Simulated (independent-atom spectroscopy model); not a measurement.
X-ray reflectivity of GaN / B₄C / TiN / Sn / Si

Calculated: specular X-ray reflectivity by Parratt recursion with Névot-Croce roughness and Henke factors; no beam divergence or background; θ is the grazing angle of incidence, not 2θ. Photon energy 8047.8 eV; layers from the top.

| layer | density (g/cm³) | thickness (nm) | roughness of its top (nm) |
| --- | --- | --- | --- |
| GaN | 5.73 | 5.8 | 0.51 |
| B₄C | 2.33 | 1.66 | 0.19 |
| TiN | 4.79 | 1.66 | 0.55 |
| Sn | 6.85 | 2.03 | 0.55 |
| Si | 2.33 | substrate | 0.68 |

```csv
θ (°),log₁₀ R
0.1,-0.01
0.15,-0.01
0.2,-0.02
0.25,-0.10
0.3,-0.27
0.35,-0.58
0.4,-1.13
0.45,-1.88
0.5,-1.87
0.55,-1.62
0.6,-1.57
0.65,-1.66
0.7,-1.85
0.75,-2.18
0.8,-2.66
0.85,-3.23
0.9,-3.14
0.95,-2.87
1,-2.76
1.05,-2.77
1.1,-2.89
1.15,-3.08
1.2,-3.31
1.25,-3.53
1.3,-3.67
1.35,-3.75
1.4,-3.86
1.45,-4.05
1.5,-4.39
1.55,-4.92
1.6,-4.97
1.65,-4.53
1.7,-4.26
1.75,-4.13
1.8,-4.09
1.85,-4.13
1.9,-4.22
1.95,-4.36
2,-4.54
2.05,-4.75
2.1,-4.99
2.15,-5.27
2.2,-5.60
2.25,-5.95
2.3,-6.05
2.35,-5.83
2.4,-5.60
2.45,-5.45
2.5,-5.37
2.55,-5.34
2.6,-5.35
2.65,-5.40
2.7,-5.47
2.75,-5.56
2.8,-5.66
2.85,-5.77
2.9,-5.89
2.95,-6.00
3,-6.10
3.05,-6.14
```

The reflectivity stays below one half from 0.35° on. Away from its ends the grid shows 4 minima deeper than 0.02 in log₁₀ R, and log₁₀ R is -6.1 at 3.05°.
